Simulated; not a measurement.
# Convergence of LuCd

```yaml
crystal:
  lattice:
    - [3.64099, 0.00000, 0.00000]
    - [0.00000, 3.64099, 0.00000]
    - [0.00000, 0.00000, 3.64099]
  atoms:
    - { symbol: Lu, position: [0.50000, 0.50000, 0.50000] }
    - { symbol: Cd, position: [0.00000, 0.00000, 0.00000] }
```

Atom numbers follow the list: Lu1, Cd2.

The cell is the one relaxed in the Materials Project (mp-2217), not relaxed further here; entries there can be hypothetical.

No spin–orbit coupling, which matters for the heavy atoms here.

All numbers below come from DFT, r2SCAN, all-electron LAPW, scalar-relativistic.

The runs use a Γ-centred 11×11×11 k mesh, Fermi–Dirac smearing of 0.08 eV, basis error target 1 meV/atom, no spin polarisation. One setting is then changed at a time.

```tsv
k mesh	free energy less the base's (meV/atom)	P (GPa)	cutoff chosen (eV)
11×11×11 (base)	0.0	0.09	205
3×3×3	30.8	-0.67	205
6×6×6	?	0.13	205
8×8×8	?	0.14	205
15×15×15	-0.1	0.12	205
```

Question: Give the missing entry: row "6×6×6", column "free energy less the base's (meV/atom)".

Answer: -7.3.

Question: Give the missing entry: row "8×8×8", column "free energy less the base's (meV/atom)".

Answer: 1.2.

Time and hardware: 5 timed runs behind this (inputs of 2 atoms) took 3.7 to 31 s of wall time each (median 9.4 s), on one thread (processor not recorded). The program was a development build.
